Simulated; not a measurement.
**BaFeBr3, settings compared**

Input:

```yaml
crystal:
  lattice:
    - [6.96338, 0.0, 0.0]
    - [-3.48169, 6.030468, 0.0]
    - [0.0, 0.0, 5.481905]
  atoms:
    - { symbol: Ba, position: [0.33333, 0.66667, 0.24064] }
    - { symbol: Ba, position: [0.66667, 0.33333, 0.74064] }
    - { symbol: Fe, position: [0.0, 0.0, 0.99046] }
    - { symbol: Fe, position: [0.0, 0.0, 0.49046] }
    - { symbol: Br, position: [0.16846, 0.33692, 0.73768] }
    - { symbol: Br, position: [0.66308, 0.83154, 0.74047] }
    - { symbol: Br, position: [0.16846, 0.83154, 0.74047] }
    - { symbol: Br, position: [0.83154, 0.66308, 0.24047] }
    - { symbol: Br, position: [0.33692, 0.16846, 0.24047] }
    - { symbol: Br, position: [0.83154, 0.16846, 0.24047] }
  symmetry: { tolerance: 0.0003 }
kpoints:
  mp_grid: { grid: [3, 3, 4], shift: [0, 0, 0] }
magnetization:
  spin_polarized: false
scf:
  occupations: { method: fermi_dirac }
hamiltonian:
  pseudopotentials: { kind: paw }
  xc: pbe
basis:
  ecutwfc: 420
output:
  forces: true
  stress: true
  eigenvalues: true
  write_density: true
  write_potential: true
  elf: true
  volumetric_format: npy
```

Launch command:

```bash
dft run input.yaml --threads 1 --pin off --max-ram 2560MiB --backend cpu --events-out ev --progress --plain --runs-dir out
```

Origin of the cell: a known structure type with other elements, at an estimated volume, so it need not be a known compound.

The smearing width isn't typed, so it takes its default of 0.1 eV.

Output of this run (shortened):

```
Warning: the atoms were moved onto the symmetric positions of the space group found under crystal.symmetry.tolerance 3.0e-4 (fractional; no operation is sought that the atoms, as they stand i […]
Pseudopotentials: kind: paw
Pseudopotential: Ba, paw, valence charge 10, recommended cutoff 420 eV (normal), Ba.paw
Pseudopotential: Fe, paw, valence charge 16, recommended cutoff 420 eV (normal), Fe.paw
Pseudopotential: Br, paw, valence charge 7, recommended cutoff 420 eV (normal), Br.paw
Functional definition: PBE
  exchange = pbe_x(kappa = kappa, mu = beta*pi^2/3)
  correlation = pbe_c(beta = beta)
Crystal: 10 atoms, lattice volume = 230.199 Å³
Basis set: ecut = 420 eV, 4453 PW (Γ), exchange–correlation on 96×96×80 points (8 copies of the dense FFT grid, shifted against one another)
Bands: 57, of which v1, the nominal top of the filled ones, is band 47 counted from 1 (46 counted from 0)
Symmetry: 2 space group operations
[… 8 lines left out …]
Initial density: superposition of atomic densities (neutral atoms: chi_scale 0, normalization atom), corrected by the library's trained network
Functional: x = pbe(κ = 0.804, μ = 0.219515), c = pbe(β = 0.066725)
SCF iter   1: F=—  HF=-37567.579069 eV  Δρ=5.21e-3  dr2=3.86e-2
SCF iter   2: F=—  HF=-37567.577963 eV  Δρ=1.83e-3  dr2=3.09e-3
SCF iter   3: F=—  HF=-37567.577992 eV  Δρ=8.36e-4  dr2=1.16e-3
SCF iter   4: F=—  HF=-37567.578249 eV  Δρ=3.30e-4  dr2=1.35e-4
SCF iter   5: F=—  HF=-37567.578308 eV  Δρ=1.10e-4  dr2=3.18e-5
SCF iter   6: F=—  HF=-37567.578299 eV  Δρ=3.17e-5  dr2=4.30e-6
SCF iter   7: F=—  HF=-37567.578302 eV  Δρ=1.32e-5  dr2=5.05e-7
SCF iter   8: F=—  HF=-37567.578302 eV  Δρ=1.82e-5  dr2=2.37e-7
SCF iter   9: F=-37567.578302 eV  HF=-37567.578302 eV  Δρ=3.83e-6  dr2=3.32e-8
SCF 1 converged in 9 iterations: F = -37567.578302 eV  dr2 = 3.32e-8
SCF converged after 9 iterations
Free energy (F): -37567.578302 eV
Harris-Foulkes:  -37567.578302 eV  (|F-HF|=1.67e-8)
Internal energy: -37567.244229 eV  (E = F + TS)
E sigma→0 (E₀):  -37567.411266 eV
Entropy (-TS):   -0.334073 eV (-33.407 meV/atom)
Fermi energy:    11.175304 eV
--- Per-component energies (eV) ---
  E_band       = -640.842371
  E_kinetic    = 1862.553807
  E_local      = -9815.367982  (includes V_loc(G=0)·N_el)
  E_nonlocal   = 986.663152
  E_hartree    = 4141.380780
  E_xc         = -2165.561492
  E_vxc        = -1205.875189  (∫ρ·V_xc dr)
  E_paw        = -26672.144090  (= ΣΔE_a)
  E_vpaw       = -751.595456  (= ΣTr[D̂ρ^β])
  E_aug_tail   = 0.001758  (compensation charges beyond the density's cutoff)
  E_ewald      = -5904.770160
  E_smearing   = -0.334073  (= −TS)
  Σ components = -37567.578302   (vs F -37567.578302, Δ=0.00e0)
--- Forces (eV/Å), atoms counted from 1 ---
  atom   1  Ba    -0.000000     0.000369    -0.015704
  atom   2  Ba     0.000000     0.000048    -0.002555
  atom   3  Fe    -0.000000     0.010174    -0.012951
[… 2 lines left out …]
  atom   6  Br    -0.403004    -0.232672     0.004981
  atom   7  Br     0.403004    -0.232672     0.004981
  atom   8  Br     0.000000    -0.465361     0.002982
  atom   9  Br     0.403155     0.232472    -0.021384
  atom  10  Br    -0.403155     0.232472    -0.021384
  max |Σ_I F_I| component: 8.03e-7 eV/Å
--- Stress (GPa, compression-positive) ---
        5.698148      -0.000000       0.000000
       -0.000000       5.699847       0.038203
        0.000000       0.038204       7.494149
  P = ⅓ Tr σ = 6.2974 GPa (62.974 kbar)
```

The same input was run again with these changes:

1. `kpoints.mp_grid.grid` [3, 3, 4] → [4, 4, 6]
2. `scf.eigensolver.kind` default → davidson; `basis.precision` default → f64; `scf.occupations.method` fermi_dirac → tetrahedron_uncorrected
3. `scf.convergence.dr2_threshold` default → -1.0e-06; `scf.max_iter` default → 100

```json
{"run": "base", "end": "converged", "SCF iterations": "9", "P (GPa)": "6.30", "max force component (eV/Å)": "0.466", "moment (μB)": "–", "ΔE(σ→0) (meV/atom)": "0"}
{"run": "1", "end": "converged", "SCF iterations": "9", "P (GPa)": "6.26", "max force component (eV/Å)": "0.467", "moment (μB)": "–", "ΔE(σ→0) (meV/atom)": "-2.21"}
{"run": "2", "end": "converged", "SCF iterations": "15", "P (GPa)": "6.15", "max force component (eV/Å)": "0.442", "moment (μB)": "–", "ΔE(σ→0) (meV/atom)": "2.64"}
{"run": "3", "end": "input refused", "SCF iterations": "0", "P (GPa)": "–", "max force component (eV/Å)": "–", "moment (μB)": "–", "ΔE(σ→0) (meV/atom)": "–"}
```

Energies are compared only where functional, datasets, charge and starting cell are the same.

Caveats of the base run: no spin polarisation, so a magnetic state may lie lower; the k mesh is coarse if the cell is a metal.

Time of the base run: 21 s on 1 thread of Intel(R) Xeon(R) 6975P-C (Granite Rapids) (shared host), peak memory 0.53 GiB, from the program's own first density.
